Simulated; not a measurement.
RbAlF₄:
```
RbAlF4
1.0
    3.65840     0.00000     0.00000
    0.00000     3.65840     0.00000
    0.00000     0.00000     6.26687
Rb Al F
1 1 4
Cartesian
  0.00000   0.00000   0.00000
  1.82920   1.82920   3.13343
  1.82920   1.82920   4.89650
  1.82920   1.82920   1.37037
  1.82920   0.00000   3.13343
  0.00000   1.82920   3.13343
```

Relaxed with r²SCAN.

### Question
Give charges and volumes of the independent atoms from Bader basins, r²SCAN (plane waves, PAW).

### Answer


```json
[
 {"atom": "Rb1", "Bader charge (e)": "+0.92", "Bader volume (Å³)": "24.6"},
 {"atom": "Al2", "Bader charge (e)": "+2.65", "Bader volume (Å³)": "3.0"},
 {"atom": "F3", "Bader charge (e)": "-0.88", "Bader volume (Å³)": "14.3"},
 {"atom": "F5", "Bader charge (e)": "-0.90", "Bader volume (Å³)": "13.8"}
]
```

Space group P4/mmm. The first step of the workflow began from a Materials Project structure, measured or hypothetical; the Crystallography Open Database files this formula in space group No. 123, but the cells were not matched. Its standing as an ambient phase is unchecked. The cell was relaxed with r²SCAN under the symmetry of its start; its stability against distortions is not shown here.

Potentials: the later of the program's two PAW sets.
